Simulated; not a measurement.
Input:

NaCuSe:
```cif
data_Cu2Na2Se2
_chemical_formula_sum 'Se2 Na2 Cu2'
_space_group_name_H-M_alt 'P 1'
_space_group_IT_number 1
_cell_length_a 4.10023
_cell_length_b 4.10023
_cell_length_c 6.89603
_cell_angle_alpha 90.000
_cell_angle_beta 90.000
_cell_angle_gamma 90.000
loop_
_space_group_symop_operation_xyz
  'x, y, z'
loop_
_atom_site_label
_atom_site_type_symbol
_atom_site_fract_x
_atom_site_fract_y
_atom_site_fract_z
_atom_site_occupancy
Se1 Se 0.50000 0.00000 0.72170 1
Se2 Se 0.00000 0.50000 0.27830 1
Na1 Na 0.50000 0.00000 0.16313 1
Na2 Na 0.00000 0.50000 0.83687 1
Cu1 Cu 0.00000 0.00000 0.50000 1
Cu2 Cu 0.50000 0.50000 0.50000 1
```

This is the PBE-relaxed structure.

### Question
All from plane-wave PAW PBE, unless another level is named. Predict the electronic character.

### Answer
no gap, with almost no states at the Fermi level (zero-gap or semimetallic).

### Question
Give the formation energy from the elements (no fitted shifts).

### Answer
-0.59 eV/atom.

Space group P4/nmm. The workflow started from an entry of the Crystallography Open Database (COD). Its standing as an ambient phase is unchecked. Symmetry was held in the PBE relaxation; its stability against distortions is not shown here. The run is not spin-polarised. The references are the lowest solids computed at this level, not always the standard phases. Spin–orbit coupling is left out wherever it is not named.

Potentials: the later of the program's two PAW sets.
